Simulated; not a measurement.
Input file for the program:

Input:
```yaml
crystal:
  lattice:
    - [-2.1488030475, 2.6614893769, 4.4810099104]
    - [2.1488030475, -2.6614893769, 4.4810099104]
    - [2.1488030475, 2.6614893769, -4.4810099104]
  atoms:
    - { symbol: Ca, position: [0.3064146603, 0.8064146603, 0.5] }
    - { symbol: Ca, position: [0.6935853397, 0.1935853397, 0.5] }
    - { symbol: Ga, position: [0.0, 0.0, 0.0] }
    - { symbol: Cu, position: [0.7492420246, 0.5, 0.2492420246] }
    - { symbol: Cu, position: [0.2507579754, 0.5, 0.7507579754] }
kpoints:
  mp_grid: { grid: [12, 12, 12] }
hamiltonian:
  xc: r2scan
  pseudopotentials: { kind: paw }
scf:
  occupations: { method: gaussian, width: 0.1 }
relax:
  f_tol: 0.01
  max_steps: 60
  cell: { stress_tol: 0.008 }
output: { eigenvalues: true }
```

Output (shortened):

```
Pseudopotential: Ca, paw, valence charge 10
Pseudopotential: Ga, paw, valence charge 13
Pseudopotential: Cu, paw, valence charge 19
Functional definition: r2SCAN
Crystal: 5 atoms, lattice volume = 102.508 Å³
Basis set: ecut = 500 eV, 2603 PW (Γ), exchange–correlation on 180×180×180 points (64 copies of the dense FFT grid, shifted against one another)
Bands: 43, of which v1, the nominal top of the filled ones, is band 36 counted from 1 (35 counted from 0)
Symmetry: 8 space group operations
Space group: Immm (ITA 71), of the structure as read, at distance tolerance 4.7e-5 Å
k-points: 280 of 1728
SCF 1 converged in 10 iterations: F = -20697.583755 eV  dr2 = 3.92e-8
relax step   1: F+E_penalty+E_count = -20697.58375494 eV  Δ(F+E_penalty+E_count) = +0.000e0 eV  max|allowed force component| = 1.394e-2 eV/Å  Δτ_max = 0.0000 Å  P = -0.015 GPa  Ω = 102.508 Å³  (10 SCF iters, dr2 threshold 1.00e-7 eV, accepted)
Crystal: 5 atoms, lattice volume = 102.521 Å³
Basis set: ecut = 500 eV, 2615 PW (Γ), exchange–correlation on 180×180×180 points (64 copies of the dense FFT grid, shifted against one another)
SCF 2 converged in 6 iterations: F = -20697.584332 eV  dr2 = 4.80e-8
relax step   2: F+E_penalty+E_count = -20697.58433248 eV  Δ(F+E_penalty+E_count) = -5.775e-4 eV  max|allowed force component| = 1.607e-2 eV/Å  Δτ_max = 0.0018 Å  P = -0.014 GPa  Ω = 102.521 Å³  energy of the carried Pulay correction = -4.108e-6 eV  (6 SCF …
Crystal: 5 atoms, lattice volume = 102.418 Å³
Basis set: ecut = 500 eV, 2611 PW (Γ), exchange–correlation on 180×180×180 points (64 copies of the dense FFT grid, shifted against one another)
SCF 3 converged in 8 iterations: F = -20697.584677 eV  dr2 = 5.64e-8
relax step   3: F+E_penalty+E_count = -20697.58467735 eV  Δ(F+E_penalty+E_count) = -3.449e-4 eV  max|allowed force component| = 2.839e-2 eV/Å  Δτ_max = 0.0095 Å  P = +0.056 GPa  Ω = 102.418 Å³  energy of the carried Pulay correction = +2.716e-5 eV  (8 SCF …
Crystal: 5 atoms, lattice volume = 102.523 Å³
SCF 4 converged in 8 iterations: F = -20697.584830 eV  dr2 = 2.26e-8
relax step   4: F+E_penalty+E_count = -20697.58482989 eV  Δ(F+E_penalty+E_count) = -1.525e-4 eV  max|allowed force component| = 4.123e-3 eV/Å  Δτ_max = 0.0053 Å  P = -0.019 GPa  Ω = 102.523 Å³  energy of the carried Pulay correction = -4.578e-6 eV  (8 SCF …
Crystal: 5 atoms, lattice volume = 102.487 Å³
SCF 5 converged in 8 iterations: F = -20697.584848 eV  dr2 = 1.81e-9
relax step   5: F+E_penalty+E_count = -20697.58484842 eV  Δ(F+E_penalty+E_count) = -1.853e-5 eV  max|allowed force component| = 5.073e-4 eV/Å  Δτ_max = 0.0008 Å  P = +0.002 GPa  Ω = 102.487 Å³  energy of the carried Pulay correction = +6.351e-6 eV  (8 SCF …
Crystal: 5 atoms, lattice volume = 102.487 Å³
SCF 6 converged in 9 iterations: F = -20697.584849 eV  dr2 = 2.26e-13
relax step   6: F+E_penalty+E_count = -20697.58484915 eV  Δ(F+E_penalty+E_count) = -7.228e-7 eV  max|allowed force component| = 4.860e-4 eV/Å  Δτ_max = 0.0000 Å  P = +0.002 GPa  Ω = 102.487 Å³  stress off target by 4.08e-3 GPa  SCF on the basis re-selected at …
SCF converged after 9 iterations
Free energy (F): -20697.584849 eV
Harris-Foulkes:  -20697.584849 eV  (|F-HF|=1.09e-11)
Internal energy: -20697.573657 eV  (E = F + TS)
E sigma→0 (E₀):  -20697.579253 eV
Entropy (-TS):   -0.011192 eV (-2.238 meV/atom)
Fermi energy:    9.874176 eV
--- Per-component energies (eV) ---
  E_band       = -1319.279636
  E_kinetic    = 1271.458547
  E_local      = -14564.354209  (includes V_loc(G=0)·N_el)
  E_nonlocal   = 1339.009241
  E_hartree    = 6404.840535
  E_xc         = -502.662301
  E_vxc        = -696.570687  (∫ρ·V_xc dr)
  E_paw        = -7084.123165  (= ΣΔE_a)
  E_vpaw       = -1523.671580  (= ΣTr[D̂ρ^β])
  E_aug_tail   = 0.000256  (compensation charges beyond the density's cutoff)
  E_vtau       = 45.167758  (kinetic-family band-sum trace: ∫τ·v_τ [+ j·A + Jᵃ·Aᵃ] dr)
  E_ewald      = -7560.045945
  E_core_change = -1.696616  (= ΣΔE_core)
  E_smearing   = -0.011192  (= −TS)
  E_closure    = 0.000000  (closes the sum)
  Σ components = -20697.584849   (vs F -20697.584849, Δ=0.00e0)
--- Forces (eV/Å), atoms counted from 1 ---
  atom   1  Ca     0.00000000     0.00000000    -0.00004467
  atom   2  Ca     0.00000000     0.00000000     0.00004467
  atom   3  Ga     0.00000000     0.00000000     0.00000000
  atom   4  Cu     0.00000000    -0.00048598     0.00000000
  atom   5  Cu     0.00000000     0.00048598     0.00000000
  max |Σ_I F_I| component: 0.0 eV/Å
--- Stress (GPa, compression-positive) ---
        0.000674       0.000000       0.000000
        0.000000       0.004084       0.000000
        0.000000       0.000000       0.002327
  P = ⅓ Tr σ = 0.0024 GPa (0.024 kbar)
--- Band table (eV; the first three rows and the last of 280) ---
  k-point 0: bands = ["-106.7105", "-106.7081", "-62.5585", "-62.5556", "-62.5314", "-62.5284", "-62.5085", "-62.4745", "-32.9864", "-32.9453", "-13.2547", "-13.1519", "-13.1488", "-13.0757", "-13.0583", "-13.0430", "-4.8426", "-4.8353", "-4.8106", "-4.8050", …
  k-point 1: bands = ["-106.7105", "-106.7081", "-62.5584", "-62.5556", "-62.5313", "-62.5285", "-62.5080", "-62.4751", "-32.9853", "-32.9463", "-13.2492", "-13.1520", "-13.1510", "-13.0819", "-13.0622", "-13.0410", "-4.8413", "-4.8361", "-4.8109", "-4.8048", …
  k-point 2: bands = ["-106.7103", "-106.7083", "-62.5583", "-62.5558", "-62.5312", "-62.5286", "-62.5063", "-62.4768", "-32.9821", "-32.9488", "-13.2379", "-13.1633", "-13.1445", "-13.1044", "-13.0649", "-13.0358", "-4.8384", "-4.8376", "-4.8117", "-4.8041", …
  k-point 279: bands = ["-106.7105", "-106.7081", "-62.5585", "-62.5556", "-62.5314", "-62.5284", "-62.5085", "-62.4745", "-32.9760", "-32.9555", "-13.2727", "-13.1731", "-13.1660", "-13.0604", "-13.0441", "-13.0304", "-4.8432", "-4.8349", "-4.8121", …
--- Relaxed structure (5 steps of the walk, 5 accepted, 1 SCFs on fresh bases) ---
  F+E_penalty+E_count = -20697.58484915 eV   max|allowed force component| = 4.860e-4 eV/Å   (the final SCF, on the basis selected at the relaxed cell)
  cell:  # Å, volume = 102.4869 Å³
    - [-2.1342486593313517, 2.676214600827708, 4.485827188101706]
    - [2.1342486593313517, -2.676214600827708, 4.485827188101706]
    - [2.1342486593313517, 2.676214600827708, -4.485827188101706]
  atoms:
    - { symbol: Ca, position: [0.3059989306307787, 0.8059989306307788, 0.49999999999999994] }
    - { symbol: Ca, position: [0.6940010693692213, 0.1940010693692212, 0.5000000000000001] }
    - { symbol: Ga, position: [0.0, 0.0, 0.0] }
    - { symbol: Cu, position: [0.7474873649522589, 0.4999999999999999, 0.24748736495225898] }
    - { symbol: Cu, position: [0.25251263504774096, 0.49999999999999994, 0.752512635047741] }
```

Cost: very roughly 12 core-minutes on shared cores.

The first step of the workflow began from a Materials Project structure, measured or hypothetical; the Crystallography Open Database copy checked does not list it. Whether it is the stable phase at ambient conditions was not checked. The r²SCAN relaxation kept the symmetry of its start; whether a distortion lowers the energy is not shown. No spin polarisation was allowed. Scalar-relativistic: spin–orbit coupling is off unless named, which matters more the heavier the elements.

Potentials: the later of the program's two PAW sets.

The program is a plane-wave DFT code.
